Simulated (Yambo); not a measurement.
BSE-type run in Yambo on Cd2TeS (space group P3m1, No. 156), at zero momentum.

Quantum ESPRESSO step (PBE, PseudoDojo standard norm-conserving files, scalar-relativistic):
```
&CONTROL
  calculation = 'nscf'
  pseudo_dir = './pseudo'
  outdir = './out'
/
&SYSTEM
  ibrav = 0
  nat = 4
  ntyp = 3
  ecutwfc = 102.0
  ecutrho = 408.0
  occupations = 'fixed'
  force_symmorphic = .true.
  nbnd = 81
/
&ELECTRONS
  conv_thr = 4e-09
  diago_full_acc = .true.
  diago_thr_init = 1e-08
/
ATOMIC_SPECIES
S 32.0600 S.upf
Cd 112.4140 Cd.upf
Te 127.6000 Te.upf
CELL_PARAMETERS angstrom
  4.348114014141   0.000000000000   0.000000000000
 -2.174057007070   3.765577194797   0.000000000000
  0.000000000000   0.000000000000   7.139711806000
ATOMIC_POSITIONS crystal
S   0.666666667000   0.333333333000   0.119755730700
Cd   0.666666667000   0.333333333000   0.472064604300
Cd   0.000000000333   0.000000000000   0.025183405500
Te   0.000000000333   0.000000000000   0.630996259600
K_POINTS automatic
6 6 4 0 0 0
```

Yambo input:
```
rim_cut
optics
bse
bss
dipoles
em1s
RandQpts= 1000000
RandGvec= 1 Ry
FFTGvecs= 40 Ry
Chimod= "HARTREE"
BSKmod= "SEX"
BSEmod= "resonant"
BSSmod= "hs"
BSENGexx= 15 Ry
BSENGBlk= 4 Ry
% KfnQP_E
 0.687 | 1.0 | 1.0 |
%
% BSEQptR
 1 | 1 |
%
% BSEBands
 26 | 39 |
%
% BEnRange
 0.0 | 9.2 | eV
%
% BDmRange
 0.15 | 0.15 | eV
%
BEnSteps= 184
% BLongDir
 0.0 | 0.0 | 1.0 |
%
BSHayTrs= -0.02
BSSNEig= 24
WRbsWF
% BndsRnXs
 9 | 77 |
%
NGsBlkXs= 4 Ry
% LongDrXs
 1.0 | 1.0 | 1.0 |
%
```

From the report:

The dimension is k points × valence × conduction bands = 144 × 6 × 8 = 6912.
```
  [SLEPC] Approach                          : Krylov-Schur
  [SLEPC] Number of requested eigenvalues   :  24
  [SLEPC] Number of eigenvalues        [NEV]:  24
   [K] Dimension                                    :   6912
   [K] Bands                                        :   26   39
   [K] Exchange res                                 : yes
   [K] Correlation res                              : yes
   [K] W interaction is bare                        : no
   [K] RL vectors exchange                          :   785
   [K] RL vectors correlation                       :  123
   [W] Matrix size                                  :  123
   [W] Bands                                        :    9   77
   [W] Coulomb Cutoff                               : none
   [W] Hxc Kernel                                   : HARTREE
```

Bands and orbitals come from the standard potentials; the scissor and the G0W0 gaps come from a run at the same geometry on the stringent ones, which hold whole semicore shells in the valence.

Spin-orbit coupling is not included.

Geometry relaxed with PBEsol.

The structure is a Materials Project entry; no match was found in the copy of COD used, and its stability was not checked.
